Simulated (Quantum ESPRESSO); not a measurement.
## CsICl$_{2}$ (changed cell): field gradients at the nuclei

```
CELL_PARAMETERS angstrom
      3.15189     1.81974     4.22878
     -3.15189     1.81974     4.22878
      0.00000    -3.63949     4.22878
ATOMIC_POSITIONS crystal
  Cs 0.00000 0.00000 0.00000
  I  0.50000 0.50000 0.50000
  Cl 0.70279 0.70279 0.70279
  Cl 0.29721 0.29721 0.29721
```
The cell was made here from a computed Materials Project entry: strained by +2 % along the unique axis and by -1 % across it, atoms relaxed (PBE without dispersion, pw.x of a modified build of Quantum ESPRESSO, symmetry kept). The parent is CsICl2 in R-3m; whether this form has been observed was not checked. Stability against distortions was not tested.

Convention: |Vzz| is the largest principal value, η_Q = (Vxx − Vyy)/Vzz, |C_Q| = |eQVzz/h|. Cores are frozen. Against all-electron runs on small test molecules, this scheme's |Vzz| missed by −3 to −9 % on Cl. Cs, I had no test against all-electron runs. Spin–orbit coupling is left out, a limit on Cs, I.

Quadrupole moments taken as inputs (sizes, barn, from the tables of PySCF and pymatgen): ¹³³Cs 0.00343, ¹²⁷I 0.696, ³⁵Cl 0.0817.

Task: What do the calculations give at each independent site (field gradients by a PBE PAW density (pw.x of Quantum ESPRESSO, JTH datasets) with the all-electron reconstruction of Petrilli and co-workers, 25 Ha, k-mesh 5×5×5 through Γ)?

Result: 
```json
[
 {"site": "Cs (atom 1)", "site symmetry": "-3m", "Vzz (a.u.)": "0.444", "η_Q": "0.00", "∣C_Q∣ (MHz)": "0.36 (¹³³Cs)"},
 {"site": "I (atom 2)", "site symmetry": "-3m", "Vzz (a.u.)": "17.622", "η_Q": "0.00", "∣C_Q∣ (MHz)": "2880 (¹²⁷I)"},
 {"site": "Cl (atoms 3, 4)", "site symmetry": "3m", "Vzz (a.u.)": "2.280", "η_Q": "0.00", "∣C_Q∣ (MHz)": "43.8 (³⁵Cl)"}
]
```
